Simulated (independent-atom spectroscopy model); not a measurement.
Computed as the mass-weighted sum of elemental attenuation coefficients from the Elam tables. Densities come from database cells, mostly DFT-relaxed, and some compounds are hypothetical. Photon energy 200 keV.

Problem. Order these materials by μ/ρ (cm²/g), smallest first.
A. RbCrClO₃ (2.763 g/cm³)
B. Li₄MnF₇ (2.872 g/cm³)
C. CeGa₃Au (8.995 g/cm³)
D. La₆Mg₂₃C (3.057 g/cm³)

Solution. B (0.1216), A (0.1555), D (0.3021), C (0.5087).
